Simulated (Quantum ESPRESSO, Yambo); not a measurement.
A free-standing WSe2 bilayer (symmetry P-3m1, slab cell 29.4 Å high). Two neighbouring layers were cut from Materials Project entry mp-1821 and relaxed with PBE+D3(BJ) in a cell 29.4 Å high, with the Coulomb interaction truncated along z. Chain: PBE (stringent potentials; Quantum ESPRESSO, PseudoDojo norm-conserving, 104 Ry, scalar-relativistic); G0W0 in Yambo (6×6×1 Γ-centred k mesh, bands 39 to 226 and a 6 Ry block in the screening, 226 bands in G with the Bruneval-Gonze terminator, plasmon pole fitted at 27.2 eV, slab-truncated Coulomb interaction, stochastic integration of W near q = 0); BSE (12×12×1 mesh, 9 valence and 8 conduction bands, static screening with 113 bands and a 3 Ry block, scissor 0.51 eV, Tamm-Dancoff, stochastic integration of W near q = 0).

The PBE gap (dense path) comes out as 1.28 eV, the PBE gap Γ → (0.167, 0.167) on the GW mesh is 1.28 eV and the PBE smallest direct gap on the GW mesh, at K comes out as 1.62 eV. The G0W0 direct gap at that point is 2.13 eV and the G0W0 correction to the gap Γ → (0.167, 0.167) comes out as 0.37 eV. The lowest exciton is no binding energy given (see below). The RPA in-plane polarisability along x is 14.5 Å (12×12×1 mesh, PBE bands).

Rough cost of the Yambo steps against G0W0 for 8 states: BSE within a factor of two, one RPA spectrum about 1/10.

Convergence of the G0W0 settings was not tested. The BSE states are vertical excitations (zero momentum); the indirect quasiparticle gap, about 1.65 eV, is smaller than the direct one (2.13 eV on the GW mesh). Convergence of the RPA response with its 12×12×1 mesh was not tested. The lowest state covers only about 2 of the 144 k points, and no second mesh confirms it, so this run can't vouch for its energy or binding.

Without spin-orbit coupling, band edges of such heavy elements can be off by tenths of an eV.
